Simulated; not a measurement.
Is this TiPbO4 structure a true minimum?

It was reached by relaxing an invented guess, and it needn't be the stable form of this composition.

Level of theory: DFT PBE, scalar-relativistic, plane waves, PAW. Settings: cutoff 420 eV, Γ-centred mesh 6×6×8 on the computed 6-atom cell, Gaussian smearing of 0.02 eV; no spin polarisation.

The cell below (6 atoms, space group Cmmm (No. 65)) is relaxed within its symmetry.

```
CELL_PARAMETERS angstrom
3.43687 -3.45828 0.00000
3.43687 3.45828 0.00000
0.00000 0.00000 3.17838
ATOMIC_POSITIONS crystal
Ti 0.50000 0.50000 0.50000
Pb 0.00000 0.00000 0.00000
O 0.21262 0.21262 0.50000
O 0.78738 0.78738 0.50000
O 0.67714 0.32286 0.00000
O 0.32286 0.67714 0.00000
```

For the test a repeat of it with 12 atoms (edges 4.88, 4.88, 6.36 Å) was strained at random (σ = 1.5 % a component), the atoms were moved at random (σ = 0.05 Å), and all was relaxed again on a coarse 4×4×2 mesh (in the run’s order of axes) with 0.10 eV smearing, with no symmetry imposed.

These runs have no spin–orbit coupling, which can matter for Pb.

**Question.** Is the structure stable against such a distortion?

**Answer.** It doesn't return. The energy falls by 11 meV/atom on that mesh, the volume changes by 2.1 %, and the end has space group Cmc2_1 (No. 36) at a loose tolerance. Relaxed again on a 6×6×4 mesh with 0.02 eV smearing, the new structure lies 10 meV/atom below the first (mesh in the axes of the run's cell; the cell below is made exact in the group named). Space group Cmc2_1 (No. 36), orthorhombic, a = 6.808 Å, b = 7.016 Å, c = 6.460 Å. Ti is surrounded by 1 O at 1.77 Å, 4 O at 1.95–2.08 Å and 1 O at 2.45 Å; Pb has 6 O at 2.16–2.28 Å; O on a site of symmetry 1 has 1 Ti at 1.98 Å and 2 Pb at 2.16–2.17 Å; O on a site of symmetry m has 1 Ti at 1.95 Å, 1 Ti at 2.08 Å and 1 Pb at 2.20 Å; 1 more site not described.

```cif
data_structure
_symmetry_space_group_name_H-M 'P 1'
_symmetry_Int_Tables_number 1
_cell_length_a 4.8881
_cell_length_b 4.8881
_cell_length_c 6.4602
_cell_angle_alpha 90.000
_cell_angle_beta 90.000
_cell_angle_gamma 91.725
_cell_volume 154.28
loop_
_atom_site_label
_atom_site_type_symbol
_atom_site_fract_x
_atom_site_fract_y
_atom_site_fract_z
_atom_site_occupancy
Ti1 Ti 0.02066 0.97934 0.28049 1
Ti2 Ti 0.97934 0.02066 0.78049 1
Pb1 Pb 0.51719 0.48281 0.49538 1
Pb2 Pb 0.48281 0.51719 0.99538 1
O1 O 0.71315 0.70943 0.24560 1
O2 O 0.70943 0.71315 0.74560 1
O3 O 0.29057 0.28685 0.24560 1
O4 O 0.28685 0.29057 0.74560 1
O5 O 0.83138 0.16862 0.50155 1
O6 O 0.80693 0.19307 0.98135 1
O7 O 0.19307 0.80693 0.48135 1
O8 O 0.16862 0.83138 0.00155 1
```

Wall-clock times, where recorded: PBE single point (12 atoms), 12 s; PBE cell relaxation (3 runs, 6 to 12 atoms), 64 s to 3.7 min each. They ran on one thread of Intel Xeon Platinum 8375C (Ice Lake). Launch command: `dft run input.yaml --threads 1 --pin off --max-ram 2560MiB --backend cpu --events-out ev --progress --plain --runs-dir out`. This isn't a like-for-like benchmark. The hosts were shared, so the times are rough. The program was a development build.
